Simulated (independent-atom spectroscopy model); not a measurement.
X-ray reflectivity of In / AlN / CuO / TiO₂ / Si

Calculated: specular X-ray reflectivity by Parratt recursion with Névot-Croce roughness and Henke factors; no beam divergence or background; θ is the grazing angle of incidence, not 2θ. Photon energy 8047.8 eV; layers from the top.

```tsv
layer	density (g/cm³)	thickness (nm)	roughness of its top (nm)
In	6.83	12.2	0.64
AlN	2.87	32.8	0.16
CuO	5.49	34.2	0.11
TiO₂	4.08	20.9	0.74
Si	2.33	substrate	0.25
```

(θ (°), log₁₀ R): (0.060, -0.02), (0.070, -0.02), (0.080, -0.02), (0.090, -0.02), (0.100, -0.03), (0.110, -0.03), (0.120, -0.03), (0.130, -0.04), (0.140, -0.04), (0.150, -0.04), (0.160, -0.05), (0.170, -0.05), (0.180, -0.05), (0.190, -0.06), (0.200, -0.06), (0.210, -0.07), (0.220, -0.07), (0.230, -0.08), (0.240, -0.09), (0.250, -0.10), (0.260, -0.16), (0.270, -0.11), (0.280, -0.12), (0.290, -0.15), (0.300, -0.24), (0.310, -0.26), (0.320, -0.16), (0.330, -0.20), (0.340, -0.31), (0.350, -0.34), (0.360, -0.45), (0.370, -0.65), (0.380, -0.50), (0.390, -0.53), (0.400, -0.64), (0.410, -0.67), (0.420, -0.79), (0.430, -1.04), (0.440, -1.26), (0.450, -1.52), (0.460, -1.65), (0.470, -1.41), (0.480, -1.42), (0.490, -1.83), (0.500, -2.27), (0.510, -2.12), (0.520, -2.63), (0.530, -2.58), (0.540, -1.77), (0.550, -1.59), (0.560, -1.72), (0.570, -1.89), (0.580, -1.86), (0.590, -1.90), (0.600, -2.08), (0.610, -1.99), (0.620, -1.80), (0.630, -1.78), (0.640, -1.80), (0.650, -1.72)

The reflectivity stays below one half from 0.34° on. Away from its ends the grid shows 9 minima deeper than 0.02 in log₁₀ R, and log₁₀ R is -1.7 at 0.65°.
